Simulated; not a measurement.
**Notes on CuSn**

```
Cu Sn
1.0
     2.93612    2.14563    0.00000
     2.93612   -2.14563    0.00000
     1.07764    0.00000   -6.33576
Cu Sn
2 2
Direct
  0.49680 0.00320 0.00000
  0.00320 0.49680 0.50000
  0.40560 0.57140 0.74630
  0.57140 0.40560 0.24630
```

Single point with PBE, no spin polarisation. Cutoff 420 eV, PAW datasets, 9×9×5 Γ-centred k mesh, fermi-dirac filling (width 0.1 eV).

(1) Metal or insulator?

(2) Is the cell too large or too small?

(3) Describe some of the short contacts.

(4) Which element gives electrons and which takes them?

Origin: a known structure type with other elements, at an estimated volume, so it need not be a known compound.

Results:

(1) It is a metal, with about 1.5 states/eV a cell as the mean within 0.25 eV of the Fermi level, mostly Sn p (68 %).

(2) The pressure is 14.4 GPa (compression positive), so with the atoms held at these fractions the cell would first expand; the forces are large, so a full relaxation may end otherwise. The principal stresses 9.1, 12.1, 22.1 GPa differ, so its shape would change too.

(3) Cu–Sn at 2.39 Å: least valence density 0.48 e/Å³ and ELF 0.35 there. Both are smooth PAW fields, read partly inside the augmentation spheres.

(4) Bader charges in e: Cu -0.33, Sn +0.33. In the mean Sn gives up most and Cu takes most, against the order of Pauling's electronegativities.

Timing: the run behind this (4 atoms in its input) took 2 min on one thread (processor not recorded). The program was a development build.
